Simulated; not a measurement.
## CdSe4 and its competing phases

Method: DFT PBE, scalar-relativistic, plane waves, PAW. Settings: cutoff 420 eV, Γ-centred meshes spaced at most about 0.3 Å⁻¹, and about 0.25 Å⁻¹ or finer for metals (2π included), Gaussian smearing. No spin polarisation.

Energies over the elements count from the elements' standard structures at the same level, with no fitted energy shifts.

Temperature and zero-point effects are left out. The reference form of Se is held partly by dispersion forces, which this level lacks.

The competitors are the elements and 2 reference phases of this chemical system (from databases or known types: CdSe, CdSe2), relaxed at the same level; other known phases may be missing.

The candidate was reached from: Co4H type (P-3m1).

```
Cd Se
1.0
     3.88946    0.00000    0.00000
    -1.94473    3.36837    0.00000
     0.00000    0.00000    8.96320
Cd Se
1 4
Cartesian
  0.0000 0.0000 0.0000
  0.0000 2.2456 7.2968
  0.0000 2.2456 3.6603
  1.9447 1.1228 1.6664
  1.9447 1.1228 5.3029
```

**Question.** Into what would it decompose?

**Answer.** Its formation energy is 0.099 eV/atom. The lowest competing mixture at this composition is this:

```tsv
phase	space group	source	share of atoms	ΔE_f (eV/atom)
Se	-	element	0.6000	0.000
CdSe	F-43m (No. 216)	Materials Project	0.4000	-0.633
```

The mixture lies at -0.253 eV/atom, and the candidate lies 0.35 eV/atom above it. The candidate matches no cell in the subsets of the Crystallography Open Database and the Materials Project at hand. A phase this far over the hull is unlikely to be made.
